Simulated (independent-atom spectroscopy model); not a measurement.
Model calculation of the specular X-ray reflectivity by Parratt recursion with Névot-Croce roughness and Henke factors; no beam divergence or background; θ is the grazing angle of incidence, not 2θ. Photon energy 10000 eV (λ = 1.2398 Å).

**Question.** A film of Al lies on SrTiO₃ (density 5.12 g/cm³, roughness 0.58 nm). What thickness, density and surface roughness give this curve?

```
θ (°)  log₁₀ R
  0.1    -0.01
 0.15    -0.01
  0.2    -0.03
 0.25    -0.28
  0.3    -2.36
 0.35    -1.98
  0.4    -1.96
 0.45    -2.11
  0.5    -2.37
 0.55    -2.77
  0.6    -3.39
 0.65    -4.46
  0.7    -3.95
 0.75    -3.54
  0.8    -3.42
 0.85    -3.46
  0.9    -3.62
 0.95    -3.90
    1    -4.35
 1.05    -4.93
  1.1    -4.86
 1.15    -4.52
  1.2    -4.37
 1.25    -4.36
  1.3    -4.47
 1.35    -4.67
  1.4    -4.98
 1.45    -5.33
  1.5    -5.44
 1.55    -5.28
  1.6    -5.15
 1.65    -5.12
  1.7    -5.18
 1.75    -5.32
  1.8    -5.53
 1.85    -5.76
  1.9    -5.88
 1.95    -5.87
    2    -5.81
 2.05    -5.79
```

**Answer.** The curve was made with thickness 8.48 nm, density 2.68 g/cm³ and roughness 0.31 nm. In a fit the fringe spacing fixes the thickness, the fringe contrast the density (the film is lighter than the substrate, whose critical angle can dominate), and the decay at high angle the roughness. Three successive clear minima on this grid, from 1.05° to 1.9°, give λ/(2Δsin θ) ≈ 8.4 nm without a refraction correction.
